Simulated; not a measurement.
MgSe (zinc blende), relaxed and computed with several functionals (plane waves, PAW).

```json
[
 {"functional": "PBE", "a (Å)": "5.995", "gap (eV)": "2.54", "ΔH_f (eV/atom)": "-1.26", "B₀ by P(V) fit (GPa)": "44.9", "electron conductivity mass (mₑ)": "0.19"},
 {"functional": "LDA", "a (Å)": "5.871", "gap (eV)": "2.55", "ΔH_f (eV/atom)": "-1.24", "B₀ by P(V) fit (GPa)": "50.8", "electron conductivity mass (mₑ)": "0.18"},
 {"functional": "r²SCAN", "a (Å)": "5.947", "gap (eV)": "3.33", "ΔH_f (eV/atom)": "-1.47", "B₀ by P(V) fit (GPa)": "49.6", "electron conductivity mass (mₑ)": "0.21"}
]
```

Standing as an ambient phase not checked: MgSe, zinc blende. All cells were relaxed under the symmetry of their starts (and spin orders); stability against distortions was not tested throughout. Scalar-relativistic: spin–orbit coupling is off unless named, which matters more the heavier the elements.

Potentials: the later of the program's two PAW sets.

The program is a plane-wave DFT code.

Formation energies count from the lowest solids of the elements computed at the same level, not from gases.
